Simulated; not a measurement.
SnO₂ (rutile, P4_2/mnm) under volume change, DFT-LDA with PAW potentials, shape and atoms relaxed at each volume. The relaxations started close to rutile and stayed there, also at the smallest volumes, though under such pressures real SnO₂ distorts to the orthorhombic CaCl₂ type (Pnnm).

| V (Å³/atom) | E − E(relaxed) (meV/atom) | P (GPa) | gap on the k-mesh (eV) |
|---|---|---|---|
| 10.791 | 73.8 | 24.36 | 2.27 |
| 11.147 | 30.7 | 14.75 | 1.87 |
| 11.503 | 7.2 | 6.71 | 1.50 |
| 11.859 | 0.0 | -0.01 | 1.16 |
| 12.214 | ? | ? | ? |
| 12.570 | 23.9 | -10.13 | 0.59 |
| 12.926 | ? | ? | ? |

Task: Some entries are withheld; supply them.

Result: 
- 12.926, E − E(relaxed) (meV/atom): 50.7
- 12.926, P (GPa): -13.78
- 12.926, gap on the k-mesh (eV): 0.36
- 12.214, E − E(relaxed) (meV/atom): 6.4
- 12.214, P (GPa): -5.58
- 12.214, gap on the k-mesh (eV): 0.86

Task: What does a third-order Birch–Murnaghan fit give for V₀, B₀ and B′?

Result: V₀ = 11.86 Å³/atom, B₀ = 202 GPa, B′ = 5.3.

Task: How does the gap respond to pressure near equilibrium?

Result: dE_g/d ln V ≈ -10.5 eV, so dE_g/dP = −(dE_g/d ln V)/B₀ ≈ 52 meV/GPa (for the gap sampled on this mesh).

The cell was relaxed with LDA under the symmetry of its start; of distortions, only those at the zone centre were tested. Spin–orbit coupling is left out wherever it is not named.

Potentials: the later of the program's two PAW sets.
